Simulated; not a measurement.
EuO (rock salt, Fm-3m) under volume change, DFT-r²SCAN with PAW potentials, scaled uniformly.

```
V (Å³/atom)  E − E(relaxed) (meV/atom)  P (GPa)
-----------  -------------------------  -------
14.627                               ?        ?
15.109                            21.2     7.38
15.591                               ?        ?
16.074                             0.0     0.00
16.556                             4.4    -2.86
17.038                            16.8    -5.32
17.520                            36.1    -7.41
```

Task: Complete the blanks.

Result: 
- 14.627, E − E(relaxed) (meV/atom): 50.4
- 14.627, P (GPa): 12.17
- 15.591, E − E(relaxed) (meV/atom): 5.1
- 15.591, P (GPa): 3.44

Task: What does a third-order Birch–Murnaghan fit give for V₀, B₀ and B′?

Result: V₀ = 16.08 Å³/atom, B₀ = 104 GPa, B′ = 4.5.

Symmetry was held in the r²SCAN relaxation. The final state is ferromagnetic, chosen from 4 collinear starts compared on coarse meshes (ties went to the first, and starts can fall back to one state), not a proven ground state. Textbook magnetic order: ferromagnetic. Caveat: open 4f shells can settle in a state that is not the lowest. Other orbital occupations within this spin state were not tried. No Hubbard U is applied, and EuO comes out metallic here, whereas the real compound is a ferromagnetic semiconductor. The volumes, pressures and bulk modulus belong to this metallic state. Spin–orbit coupling is left out wherever it is not named.

Potentials: the later of the program's two PAW sets.
